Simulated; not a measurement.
**Is this Sc2Pb structure a true minimum?**

All numbers below come from DFT PBE, scalar-relativistic, plane waves, PAW. Settings: cutoff 420 eV, Γ-centred mesh 12×12×14 on the computed 3-atom cell, Gaussian smearing of 0.10 eV; no spin polarisation.

The cell below (3 atoms, P6/mmm (No. 191)) is relaxed within its symmetry. It is a trial structure, and others of Sc2Pb can lie lower.

```xyz
3
Lattice="5.1059 0.0000 0.0000 -2.5530 4.4219 0.0000 0.0000 0.0000 3.1937" Properties=species:S:1:pos:R:3 pbc="T T T"
Sc    0.0000    2.9479    1.5969
Sc    2.5530    1.4740    1.5969
Pb    0.0000    0.0000    0.0000
```

For the test a repeat of it with 6 atoms was strained at random by about 1.5 %, the atoms were moved at random (σ = 0.15 Å), and all was relaxed without symmetry on a coarse k mesh with 0.1 eV smearing.

For metals, differences of a few meV/atom aren't resolved. Spin–orbit coupling is left out.

(1) What happens?

## Answers

(1) It returns to P6/mmm (No. 191), within 1 meV/atom of the start's energy. No instability shows in this cell, though one random start can't exclude a very soft mode.

Cost: 3 runs of about 7.7 core-minutes in all, on Arm Neoverse V1 (shared hosts).